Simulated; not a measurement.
The relaxed structure here is a generated cell of ZrSe2: the first start was made by placing the elements on the sites of a structure type, and the end was not matched to a known phase here, so it may be hypothetical. Known forms of ZrSe2 include space group No. 164.

The end point of a relaxation of ZrSe2. Level of theory: PBEsol (plane waves to 420 eV, PAW, scalar-relativistic).

```xyz
9
Lattice="7.4205 0.0000 0.0000 -3.7103 6.4264 0.0000 0.0000 0.0000 3.7205" Properties=species:S:1:pos:R:3 pbc="T T T"
Se     2.0068     0.0000     0.0000
Se    -1.0034     1.7379     0.0000
Se     2.7069     4.6885     0.0000
Se     4.5393     0.0000     1.8603
Se    -2.2696     3.9311     1.8603
Se     1.4406     2.4953     1.8603
Zr     0.0000     0.0000     1.8603
Zr     0.0000     4.2843     0.0000
Zr     3.7103     2.1421     0.0000
```

Problem. Determine the symmetry and give the standard cell with its independent sites.

Solution. Space group P-62m (No. 189); a = b = 7.4205 Å, c = 3.7205 Å, α = β = 90.00°, γ = 120.00°

| atom | site | symmetry | x | y | z |
|---|---|---|---|---|---|
| Se | 3f | m2m | 0.0000 | 0.2704 | 0.0000 |
| Se | 3g | m2m | 0.3883 | 0.3883 | 0.5000 |
| Zr | 1b | -62m | 0.0000 | 0.0000 | 0.5000 |
| Zr | 2c | -6.. | 0.3333 | 0.6667 | 0.0000 |

This is the AFLOW prototype A2B_hP9_189_fg_bc (C22, as in Fe2P).

Problem. Give the shortest distances between elements (the closest pairs, up to four, under 3.6 Å).

Solution. Se–Zr 2.74 Å; Se–Se 3.14 Å.

```yaml
volume_per_atom: 19.71 Å³
band_gap: zero (metallic)
Density of states at the Fermi level: about 0.13 states/eV/atom (0.05 eV Fermi–Dirac broadening, 7×7×13 k-mesh)
```

No spin polarisation in the result.

The run could not lose the symmetry of its start; a randomly shaken copy of 9 atoms returns to this structure.
